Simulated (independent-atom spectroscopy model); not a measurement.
Simulated ion backscattering from a thin film (Rutherford cross sections with L'Ecuyer screening, mean atomic weights, no energy loss or resonances); ideal resolution, and atoms about as light as the ion give no peak. Conditions: 2.3 MeV ⁴He ions, scattering angle 170°.

Task: Which composition gives this spectrum?

```
energy (keV)  relative intensity
         834                 5.6
        1721                15.4
        1971               100.0
```

In this model the signal per atom, relative to the largest, is 0.0281 for the peak at 834, 0.307 for the peak at 1721, 1.00 for the peak at 1971.

A. Mn₂Rh₃O₂
B. MnRh₂O₄
C. Mn₂Rh₃O₆
D. Mn₂Rh₂O₅

Result: B. Assignments: 834 O, 1721 Mn, 1971 Rh. Intensity over signal per atom gives O 5.6/0.0281 ≈ 200, Mn 15.4/0.307 ≈ 50, Rh 100.0/1.00 ≈ 100, in the ratio 4 : 1 : 2.
